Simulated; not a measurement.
AlP:
```cif
data_Al3P3
_chemical_formula_sum 'Al3 P3'
_space_group_name_H-M_alt 'P 1'
_space_group_IT_number 1
_cell_length_a 3.82091
_cell_length_b 3.82091
_cell_length_c 8.63292
_cell_angle_alpha 90.000
_cell_angle_beta 90.000
_cell_angle_gamma 120.000
loop_
_space_group_symop_operation_xyz
  'x, y, z'
loop_
_atom_site_label
_atom_site_type_symbol
_atom_site_fract_x
_atom_site_fract_y
_atom_site_fract_z
_atom_site_occupancy
Al1 Al 0.00000 0.49982 0.66667 1
Al2 Al 0.50018 0.50018 0.00000 1
Al3 Al 0.49982 0.00000 0.33333 1
P1 P 0.00000 0.49989 0.16667 1
P2 P 0.50011 0.50011 0.50000 1
P3 P 0.49989 0.00000 0.83333 1
```

Relaxed with PBEsol.

Give the optical modes at the zone centre with their infrared activity from DFPT, DFT-PBEsol with PAW potentials.

Transverse frequencies, without the LO–TO term; a row sums one degenerate level.

```csv
ω (cm⁻¹),degeneracy,IR ((D/Å)²/amu),activity
105,1,0.00,IR-inactive
108,2,6.32,IR
110,1,0.00,IR-inactive
262,1,0.00,IR-inactive
282,2,0.00,IR-inactive
344,2,0.08,IR
406,1,33.56,IR
413,2,66.84,IR
437,2,0.00,IR-inactive
468,1,0.00,IR-inactive
```

How high does the top mode go among those that the LO–TO term moves?

473 cm⁻¹ for q along x, 473 cm⁻¹ for q along y, 460 cm⁻¹ for q along z.

Space group P6_422. The start of the workflow was typed in or built on a structure type; neither database checked (COD, Materials Project) lists it. It is not the phase usual at ambient conditions (space group No. 216). Symmetry was held in the PBEsol relaxation; of distortions, only those at the zone centre were tested.

Potentials: the earlier of the program's two PAW sets. The files were generated under PBE; for other functionals the program regenerates the frozen cores, and for LDA and PBEsol the local potential too.
